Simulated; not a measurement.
Given:

VAg$_{3}$O$_{4}$:
```
CELL_PARAMETERS angstrom
      4.94725     2.50242     0.00000
     -4.94725     2.50242     0.00000
     -4.28979     0.00000     9.05483
ATOMIC_POSITIONS crystal
  V  0.55361 0.55361 0.75000
  V  0.44639 0.44639 0.25000
  Ag 0.69270 0.21140 0.59492
  Ag 0.30730 0.78860 0.40508
  Ag 0.21140 0.69270 0.90508
  Ag 0.78860 0.30730 0.09492
  Ag 0.00000 0.00000 0.50000
  Ag 0.00000 0.00000 0.00000
  O  0.12726 0.36882 0.29426
  O  0.87274 0.63118 0.70574
  O  0.36882 0.12726 0.20574
  O  0.63118 0.87274 0.79426
  O  0.25043 0.44516 0.60315
  O  0.74957 0.55484 0.39685
  O  0.44516 0.25043 0.89685
  O  0.55484 0.74957 0.10315
```

This is the PBEsol-relaxed structure.

Q: All from PBEsol in a plane-wave PAW code, unless another level is named. Estimate the Bader charges.

A: V +2.09, Ag +0.61 to +0.62, O -1.00 to -0.97 e.

Space group C2/c. The first step of the workflow began from a Materials Project structure, measured or hypothetical; the Crystallography Open Database files this formula in space group No. 15, but the cells were not matched. Its standing as an ambient phase is unchecked. Symmetry was held in the PBEsol relaxation; whether a distortion lowers the energy is not shown. No spin polarisation was allowed. No Hubbard U is applied.

Potentials: the later of the program's two PAW sets.
